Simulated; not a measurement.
Input:

ZrIr₃:
```xyz
4
Lattice="3.9554 0.0000 0.0000 0.0000 3.9554 0.0000 0.0000 0.0000 3.9554" Properties=species:S:1:pos:R:3 pbc="T T T"
Zr     0.0000     0.0000     0.0000
Ir     1.9777     1.9777     0.0000
Ir     0.0000     1.9777     1.9777
Ir     1.9777     0.0000     1.9777
```

This is the r²SCAN-relaxed structure.

**Question.** All from plane-wave PAW r²SCAN, unless another level is named. Predict the formation energy from the elements (no fitted shifts).

**Answer.** -78 kJ/mol of atoms.

**Question.** Next, the density of states at the Fermi level?

**Answer.** 0.62 states/eV per atom (mean over ±0.08 eV).

Space group Pm-3m (Cu3Au type). The workflow started from a Materials Project entry (that database holds measured and hypothetical structures alike); the Crystallography Open Database files this formula in space group No. 221, but the cells were not matched. Whether it is the stable phase at ambient conditions was not checked. Symmetry was held in the r²SCAN relaxation; its stability against distortions is not shown here. No spin polarisation was allowed. The references are the lowest solids computed at this level, not always the standard phases. Spin–orbit coupling is left out wherever it is not named.

Potentials: the later of the program's two PAW sets.
